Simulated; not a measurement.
MgCd₅S₆ and its competing phases

All numbers below come from an electronic-structure code, DFT PBE, scalar-relativistic, plane waves, PAW. All cells share a 420 eV cutoff and Γ-centred k meshes spaced at most about 0.3 Å⁻¹ (2π included). No spin polarisation.

The zero of energy is the elements' standard structures at the same level; no fitted shifts are applied.

All energies are static (0 K, no zero-point motion). The reference form of S is held partly by dispersion forces, which this level lacks.

The competitors are the elements and 16 reference phases of this chemical system (from databases or known types, among them Cd2S, CdS, CdS2, Mg15Cd, Mg2Cd, Mg3Cd, Mg5Cd, Mg7Cd), relaxed at the same level; other known phases may be missing.

The candidate was reached from: Mg and Cd ordered on rock salt sites.

```xyz
12
Lattice="3.8583 0.0000 0.0000 0.0000 3.8583 0.0000 0.0000 0.0000 16.3885" Properties=species:S:1:pos:R:3 pbc="T T T"
Mg    1.9291    1.9291    8.1943
Cd    0.0000    0.0000    0.0000
Cd    1.9291    1.9291   13.6187
Cd    0.0000    0.0000   10.8844
Cd    0.0000    0.0000    5.5042
Cd    1.9291    1.9291    2.7698
S     0.0000    0.0000   13.6283
S     1.9291    1.9291   10.8420
S     0.0000    0.0000    8.1943
S     1.9291    1.9291    5.5465
S     0.0000    0.0000    2.7602
S     1.9291    1.9291    0.0000
```

Task: Is it stable, and against what?

Result: Not stable. Its formation energy is -0.666 eV/atom. The lowest competing mixture at this composition is this:

```csv
phase,space group,source,share of atoms,ΔE_f (eV/atom)
CdS,P6_3mc (No. 186),COD,0.8333,-0.660
MgS,Fm-3m (No. 225),textbook type,0.1667,-1.444
```

The mixture lies at -0.791 eV/atom, and the candidate lies 125 meV/atom above it (124 meV/atom from unrounded values). The candidate matches no cell in the subsets of the Crystallography Open Database and the Materials Project at hand. It is metastable at best. Whether it is a true minimum wasn't tested by phonons.
